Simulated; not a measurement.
Ag:
```
Ag
1.0
    2.85217     0.00000     0.00000
   -1.42608     2.47005     0.00000
    0.00000     0.00000    31.00000
Ag
2
Cartesian
  0.00000   1.64670  14.26354
  1.42608   0.82335  16.73646
```
Free-standing layer in the xy plane with vacuum along z and no interaction between images.

Relaxed with PBE. Special points in fractions of this cell's reciprocal vectors: Γ (0.000, 0.000, 0.000); M (0.500, 0.000, 0.000); K (0.333, 0.333, 0.000).

Task: List the band energies nearest the Fermi level at these points for plane-wave PAW PBE.

Result: In eV from the Fermi level; about four levels below and one or two above (degenerate sets whole), none deeper than 8.9 eV; … stands for higher levels left out; points with the same levels are listed once.

```json
[
 {"k": "Γ", "below": "-3.30 -3.30 -2.92 -2.92 -2.06", "above": "0.55 …"},
 {"k": "M", "below": "-3.06 -3.04 -2.50 -2.45", "above": "1.00 1.88 …"},
 {"k": "K", "below": "-4.10 -3.52 -3.06 -3.06", "above": "4.54 4.54 …"}
]
```

Space group P-3m1 (two close-packed sheets, the atoms of one above hollows of the other). The layer was typed in or built on a layer type; whether it exists free-standing was not checked. The PBE relaxation kept the symmetry of its start; its stability against distortions is not shown here. The run is not spin-polarised. Spin–orbit coupling is left out wherever it is not named.

Potentials: the later of the program's two PAW sets.
